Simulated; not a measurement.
SiCO4:
Space group I-4 (No. 82); a = 4.3776 Å, b = 4.3776 Å, c = 6.5492 Å, α = 90.00°, β = 90.00°, γ = 90.00°

| atom | site | symmetry | x | y | z |
|---|---|---|---|---|---|
| Si | 2a | -4.. | 0.0000 | 0.0000 | 0.0000 |
| C | 2c | -4.. | 0.0000 | 0.5000 | 0.2500 |
| O | 8g | 1 | 0.1453 | 0.2820 | 0.1316 |
(The calculation used a cell of 6 atoms; values per cell refer to that cell.)

Relaxed with PBEsol.

### Question
Decompose the optical modes at the zone centre into irreducible representations, and say which are infrared and Raman allowed.

### Answer
Point group -4: Γ_opt = 3A + 4B + 4E. Infrared: B, E. Raman: A, B, E.

### Question
Assign frequencies (DFPT, the unnamed program at the PBEsol level (PAW); without the LO–TO term).

### Answer
E 226, A 451, B 482, A 494, E 602, B 633, B 906, E 946, E 1012, B 1023, A 1085 cm⁻¹.

Subscripts of B labels follow the axes of the standard setting.

The start of the workflow was typed in or built on a structure type; neither database checked (COD, Materials Project) lists it. Its standing as an ambient phase is unchecked. Symmetry was held in the PBEsol relaxation; of distortions, only those at the zone centre were tested.

Potentials: the earlier of the program's two PAW sets. The files were generated under PBE; for other functionals the program regenerates the frozen cores, and for LDA and PBEsol the local potential too.
